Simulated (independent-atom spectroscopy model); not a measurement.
Model calculation of the specular X-ray reflectivity by Parratt recursion with Névot-Croce roughness and Henke factors; no beam divergence or background; θ is the grazing angle of incidence, not 2θ. Photon energy 8047.8 eV (λ = 1.5406 Å).

Task: A film of Cr lies on MgO (density 3.58 g/cm³, roughness 0.94 nm). What thickness, density and surface roughness give this curve?

(θ (°), log₁₀ R): (0.100, -0.03), (0.150, -0.04), (0.200, -0.06), (0.250, -0.08), (0.300, -0.13), (0.350, -0.25), (0.400, -0.71), (0.450, -1.32), (0.500, -1.26), (0.550, -1.69), (0.600, -2.17), (0.650, -1.97), (0.700, -2.06), (0.750, -2.48), (0.800, -2.74), (0.850, -2.57), (0.900, -2.62), (0.950, -2.93), (1.000, -3.19), (1.050, -3.09), (1.100, -3.08), (1.150, -3.28), (1.200, -3.53), (1.250, -3.54), (1.300, -3.50), (1.350, -3.60), (1.400, -3.81), (1.450, -3.90), (1.500, -3.89), (1.550, -3.93), (1.600, -4.07), (1.650, -4.20), (1.700, -4.24), (1.750, -4.26), (1.800, -4.35), (1.850, -4.47), (1.900, -4.54), (1.950, -4.58), (2.000, -4.64), (2.050, -4.73), (2.100, -4.82), (2.150, -4.87), (2.200, -4.93), (2.250, -5.00), (2.300, -5.08), (2.350, -5.15), (2.400, -5.21), (2.450, -5.28), (2.500, -5.35), (2.550, -5.43), (2.600, -5.49), (2.650, -5.56), (2.700, -5.63), (2.750, -5.70), (2.800, -5.77), (2.850, -5.83), (2.900, -5.90), (2.950, -5.97), (3.000, -6.04), (3.050, -6.11)

Result: The curve was made with thickness 19.2 nm, density 6.95 g/cm³ and roughness 0.39 nm. In a fit the fringe spacing fixes the thickness, the fringe contrast, and the critical angle where the film's is the higher one, the density, and the decay at high angle the roughness. Three successive clear minima on this grid, from 0.8° to 1.25°, give λ/(2Δsin θ) ≈ 20 nm without a refraction correction.
